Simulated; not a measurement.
NaCl (rock salt, Fm-3m) at seven volumes, DFT-PBE with PAW potentials, scaled uniformly. One row is withheld.

```csv
V (Å³/atom),P (GPa),gap on the k-mesh (eV)
21.016,2.78,5.37
21.709,1.69,5.24
22.402,0.78,5.11
23.095,0.00,5.00
23.787,-0.65,4.89
24.480,-1.20,4.79
25.173,?,?
```

**Question.** Fit the shown pressures and predict the withheld one.

**Answer.** P = (3/2)B₀(x^(7/2) − x^(5/2))[1 + (3/4)(B′ − 4)(x − 1)] with x = (V₀/V)^(2/3). Least squares on the six rows gives V₀ = 23.098 Å³/atom, B₀ = 23.6 GPa, B′ = 4.63. At V = 25.173, x = 0.9443 and P = -1.66 GPa. The run itself gave -1.67 GPa.

**Question.** Do the same for the gap.

**Answer.** A parabola in y = ln(V/V₀) gives E_g = 5.00 + (-3.7)y + (2)y² eV; at y = 0.0860 that is 4.70 eV. The run gave 4.69 eV.

Symmetry was held in the PBE relaxation.

Potentials: the later of the program's two PAW sets.
